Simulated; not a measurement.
# Structure search for TaHO2

Computed with DFT PBE, scalar-relativistic, plane waves, PAW. All cells share a 420 eV cutoff and Γ-centred k meshes spaced at most about 0.3 Å⁻¹ (about 0.25 or finer for metals, 2π included). No spin polarisation.

The zero of energy is the elements' standard structures at the same level (H₂, O₂ as molecules); no fitted shifts are applied.

These are static total energies at zero pressure. Larger cells and other orderings weren't all tried, so the list isn't exhaustive. No dispersion correction is applied, so the spacing and binding between layers, chains or molecules are poorly described (Pmn2_1, P-6m2), and this can change margins and order among such cells. These runs have no spin–orbit coupling, which can matter for Ta. Kohn–Sham gaps at this level usually fall short of measured ones. With hydrogen, zero-point motion can shift formation energies by some tens of meV/atom.

Invented guesses were relaxed alike, and ends that match in structure were merged. ΔE counts from the first row. Coordination counts O atoms around H and Ta (those within 1.25 times the shortest such distance or 1.15 times the sum of covalent radii, 1.27 where that leaves under three; the shortest distance is added where it exceeds 1.18 times the sum of covalent radii). The ends were matched against large subsets of the Crystallography Open Database and the Materials Project, so a missing match doesn't prove that a structure is unreported.

```csv
#,reached from,type and space group,atoms,Å³/atom,coordination,ΔE (meV/atom),gap on mesh (eV),in databases
1,"a relaxed cell, shaken at random and relaxed again",Pmn2_1 (No. 31),8,9.5,"Ta 6, H 1",0,1.30,no match
2,"H between sheets of the TiO2 type, stage 1",P6_3/mmc (No. 194),8,9.5,"Ta 6, H 6 from 2.1 Å",816,0.00,no match
3,"H between sheets of the TiO2 type, stage 1",P-6m2 (No. 187),4,10.5,"Ta 6, H 6 from 2.3 Å",835,0.00,no match
```

The lowest: Space group Pmn2_1 (No. 31), orthorhombic, a = 2.954 Å, b = 5.052 Å, c = 5.115 Å. Ta has 6 O at 2.12–2.15 Å, 3 H at 2.94 Å and 6 Ta at 2.95 Å; H has 1 O at 1.08 Å and 1 O at 1.39 Å; O on its first site is surrounded by 1 H at 1.39 Å and 3 Ta at 2.12 Å; O on its second site is surrounded by 1 H at 1.08 Å and 3 Ta at 2.15 Å. Its energy over the elements is −1.866 eV/atom. A negative formation energy is needed for stability but isn't enough: competing phases decide. An observed structure of this formula, if there is one, may be missing.

```
CELL_PARAMETERS angstrom
2.95419 0.00000 0.00000
0.00000 5.05152 0.00000
0.00000 0.00000 5.11498
ATOMIC_POSITIONS crystal
Ta 0.50000 0.00033 0.24985
Ta 0.00000 0.99967 0.74985
H 0.00000 0.52631 0.08363
H 0.50000 0.47369 0.58363
O 0.00000 0.25077 0.08281
O 0.50000 0.26050 0.58371
O 0.00000 0.73950 0.08371
O 0.50000 0.74923 0.58281
```

The second: Space group P6_3/mmc (No. 194), hexagonal, a = 2.911 Å, c = 10.322 Å. Around Ta lie 6 O at 2.12 Å and 6 Ta at 2.91 Å; H is surrounded by 6 O at 2.12 Å (long against the sum of covalent radii); around O lie 3 Ta at 2.12 Å and 3 H at 2.12 Å. Counting O atoms around H and Ta, the first has Ta 6, H 1 and the second has Ta 6, H 6 from 2.1 Å. Shaken at random and relaxed again, row 3 falls into row 1, 0.83 eV/atom lower, so it is a saddle point or a shallow minimum. Cells without such a test can be saddle points. Some candidate types were left out of the draw beforehand, so a known form may be missing.
